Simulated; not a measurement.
Bi (A7 (α-As type), R-3m) at seven volumes, the unnamed program at the PBEsol level (PAW), shape and atoms relaxed at each. One row is withheld.

| V (Å³/atom) | P (GPa) |
|---|---|
| 31.334 | 4.82 |
| 32.367 | 2.87 |
| 33.400 | 1.28 |
| 34.433 | 0.00 |
| 35.466 | -1.02 |
| 36.499 | ? |
| 37.532 | -2.34 |

**Question.** Fit the shown pressures and predict the withheld one.

**Answer.** P = (3/2)B₀(x^(7/2) − x^(5/2))[1 + (3/4)(B′ − 4)(x − 1)] with x = (V₀/V)^(2/3). Least squares on the six rows gives V₀ = 34.438 Å³/atom, B₀ = 37.1 GPa, B′ = 6.93. At V = 36.499, x = 0.9620 and P = -1.76 GPa. The run itself gave -1.79 GPa.

Symmetry was held in the PBEsol relaxation; of distortions, only those at the zone centre were tested. Spin–orbit coupling is left out wherever it is not named.

Potentials: the earlier of the program's two PAW sets. The files were generated under PBE; for other functionals the program regenerates the frozen cores, and for LDA and PBEsol the local potential too.
